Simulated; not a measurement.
Crystals of one structure type (Cu3Au type) and one family of elements, relaxed and computed with DFT-PBEsol with PAW potentials.

```json
[
 {"crystal": "SiNi3", "V (Å³/atom)": "10.36", "highest Γ mode, no LO–TO term (cm⁻¹)": "337"},
 {"crystal": "Ni3Ge", "V (Å³/atom)": "10.95", "highest Γ mode, no LO–TO term (cm⁻¹)": "299"},
 {"crystal": "SnPt3", "V (Å³/atom)": "16.07", "highest Γ mode, no LO–TO term (cm⁻¹)": "176"},
 {"crystal": "Pt3Pb", "V (Å³/atom)": "16.83", "highest Γ mode, no LO–TO term (cm⁻¹)": "?"}
]
```

### Question
Fit a straight line to ln ω against ln V and predict the withheld value.

### Answer
Least squares on the 3 shown rows: ln ω = -1.44 × ln V + (9.168), with a scatter of 2 %. For Pt3Pb this gives 164. The run itself gave 157, outside the scatter. But a line with two parameters through three rows has a scatter that understates its uncertainty, more so beyond the fitted volumes, so this miss doesn't show that Pt3Pb is a special case. The atomic masses also change along the series, so the slope isn't the effect of volume alone.

Standing as an ambient phase not checked: Ni3Ge, Cu3Au type; SnPt3, Cu3Au type; Pt3Pb, Cu3Au type. All cells were relaxed under the symmetry of their starts (and spin orders); stability against distortions was not tested throughout. Rows with no word on spin ran without spin polarisation. Spin–orbit coupling is left out wherever it is not named.

Potentials: the later of the program's two PAW sets.
